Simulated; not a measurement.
With plane-wave PAW PBEsol, PdRhN2 in the trigonal phase (R-3m; Rh on 3b, Pd on 3a, N on 6c) relaxes to a = 2.929 Å, c = 18.308 Å. Rh has 6 nearest neighbours from 2.03 Å (octahedral); Pd has 2 nearest neighbours from 1.94 Å (linear). Against the elements it lies at 53 kJ/mol-atom, with no fitted shifts.

Electronic character: metallic (no gap). The magnetic state found is non-magnetic (starting moments vanished).

The bulk modulus is 203 GPa.

The start of the workflow was typed in or built on a structure type; neither database checked (COD, Materials Project) lists it. Whether it is the stable phase at ambient conditions was not checked. Symmetry was held in the PBEsol relaxation; its stability against distortions is not shown here. The workflow began spin-polarised and lost its moments. Its formation energy is positive at this level, so the cell may be metastable or incomplete. The references are the lowest solids computed at this level, not always the standard phases (solids in place of the gases). Spin–orbit coupling is left out wherever it is not named.

Potentials: the earlier of the program's two PAW sets. The files were generated under PBE; for other functionals the program regenerates the frozen cores, and for LDA and PBEsol the local potential too.
